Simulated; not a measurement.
```yaml
crystal:
  lattice:
    - [5.49846, 0.00000, 0.00000]
    - [0.00000, 5.49846, 0.00000]
    - [0.00000, 0.00000, 3.26668]
  atoms:
    - { symbol: Mg, position: [0.32089, 0.67911, 0.00000] }
    - { symbol: Mg, position: [0.67911, 0.32089, 0.00000] }
    - { symbol: Mg, position: [0.82089, 0.82089, 0.50000] }
    - { symbol: Mg, position: [0.17911, 0.17911, 0.50000] }
    - { symbol: O, position: [0.31635, 0.31635, 0.00000] }
    - { symbol: O, position: [0.68365, 0.68365, 0.00000] }
    - { symbol: O, position: [0.18365, 0.81635, 0.50000] }
    - { symbol: O, position: [0.81635, 0.18365, 0.50000] }
```

Problem. Give it as an XYZ file.

Solution. 
```xyz
8
Lattice="5.4985 0.0000 0.0000 0.0000 5.4985 0.0000 0.0000 0.0000 3.2667" Properties=species:S:1:pos:R:3 pbc="T T T"
Mg     1.7644     3.7340     0.0000
Mg     3.7340     1.7644     0.0000
Mg     4.5137     4.5137     1.6333
Mg     0.9848     0.9848     1.6333
O      1.7394     1.7394     0.0000
O      3.7591     3.7591     0.0000
O      1.0098     4.4886     1.6333
O      4.4886     1.0098     1.6333
```

Relaxed structure: r2SCAN, not spin-polarised, no dispersion term. The cell is a decorated prototype, which may or may not be a known phase. Worked out with spglib and pymatgen to 0.01 Å.
